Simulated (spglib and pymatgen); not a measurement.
## Hf2Si: one structure

The cell below is in an arbitrary setting: basis, origin, orientation and order of atoms are not standard.

```cif
data_Hf8Si4
_chemical_formula_sum 'Hf8 Si4'
_space_group_name_H-M_alt 'P 1'
_space_group_IT_number 1
_cell_length_a 6.55070
_cell_length_b 5.30347
_cell_length_c 10.67475
_cell_angle_alpha 74.861
_cell_angle_beta 107.868
_cell_angle_gamma 51.860
loop_
_space_group_symop_operation_xyz
  'x, y, z'
loop_
_atom_site_label
_atom_site_type_symbol
_atom_site_fract_x
_atom_site_fract_y
_atom_site_fract_z
_atom_site_occupancy
Hf1 Hf 0.71171 0.71218 0.09974 1
Hf2 Hf 0.52469 0.46218 0.84974 1
Hf3 Hf 0.71171 0.21218 0.59974 1
Hf4 Hf 0.21171 0.30569 0.69325 1
Hf5 Hf 0.21171 0.80569 0.19325 1
Hf6 Hf 0.52469 0.96218 0.34974 1
Hf7 Hf 0.02469 0.05569 0.44325 1
Hf8 Hf 0.02469 0.55569 0.94325 1
Si1 Si 0.11820 0.00894 0.89650 1
Si2 Si 0.61820 0.25894 0.14650 1
Si3 Si 0.61820 0.75894 0.64650 1
Si4 Si 0.11820 0.50894 0.39650 1
```

Question: What is the symmetry of this crystal? Give space group, standard cell and sites.

Answer: Tetragonal, point group 4/mmm, Pearson symbol tI12; the primitive cell holds 6 atoms. Sites, in one of the equivalent choices of origin:

Space group I4/mcm (No. 140); a = b = 6.5507 Å, c = 5.1657 Å, α = β = γ = 90.00°

```csv
atom,site,symmetry,x,y,z
Hf,8h,m.2m,0.3435,0.1565,0.0000
Si,4a,422,0.0000,0.0000,0.2500
```

Structure: Materials Project mp-9938, relaxed with DFT. Worked out with spglib and pymatgen to 0.01 Å.
